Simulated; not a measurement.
**What DFT gives for SrZrZn**

```yaml
crystal:
  lattice:
    - [7.67927, -0.04808, 0.07509]
    - [-0.02932, 4.74516, 0.12442]
    - [0.08596, 0.23355, 8.76198]
  atoms:
    - { symbol: Zn, position: [0.26118, 0.17526, 0.37549] }
    - { symbol: Zn, position: [0.28053, 0.73494, 0.90316] }
    - { symbol: Zn, position: [0.75165, 0.25653, 0.11759] }
    - { symbol: Zn, position: [0.74052, 0.71391, 0.63414] }
    - { symbol: Sr, position: [0.02550, 0.22373, 0.67014] }
    - { symbol: Zr, position: [0.47765, 0.72316, 0.14270] }
    - { symbol: Sr, position: [0.52939, 0.27892, 0.83023] }
    - { symbol: Sr, position: [0.94042, 0.74128, 0.34665] }
    - { symbol: Sr, position: [0.13141, 0.31296, 0.08408] }
    - { symbol: Zr, position: [0.34897, 0.76579, 0.57603] }
    - { symbol: Zr, position: [0.67449, 0.21696, 0.43409] }
    - { symbol: Zr, position: [0.83979, 0.71481, 0.92017] }
```

Single point with BLYP, no spin polarisation. Cutoff 420 eV, PAW datasets, 3×4×2 (shifted by 0.5, 0, 0.5 steps) k mesh, fermi-dirac filling (width 0.1 eV).

- Stress: The pressure is 4.2 GPa (compression positive), so with the atoms held at these fractions the cell would first expand; the forces are large, so a full relaxation may end otherwise. The principal stresses 2.0, 4.1, 6.5 GPa differ, so its shape would change too.
- Forces: The largest is on Zr11: 2.37 eV/Å, components (-2.37, -0.10, 0.06). It makes 103° with the line to a nearest neighbour, Zn3 at 2.82 Å.
- Charges: Bader charges in e: Sr +0.94 to +1.06, Zr +0.29 to +0.56, Zn -1.47 to -1.24. In the mean Sr gives up most and Zn takes most.
- Electronic structure: It is a metal, with about 15 states/eV a cell as the mean within 0.25 eV of the Fermi level.

Origin: a cell with a point defect, so it need not be a known compound. Caveats: many states at the Fermi level without spin polarisation, so a magnetic state may lie lower; the k mesh is coarse if the cell is a metal; atoms or cell far from equilibrium; forces of this functional can be a tenth off on these datasets.

Time and hardware: the run behind this (12 atoms in its input) took 2.2 min on 2 threads (processor not recorded). The program was a development build.
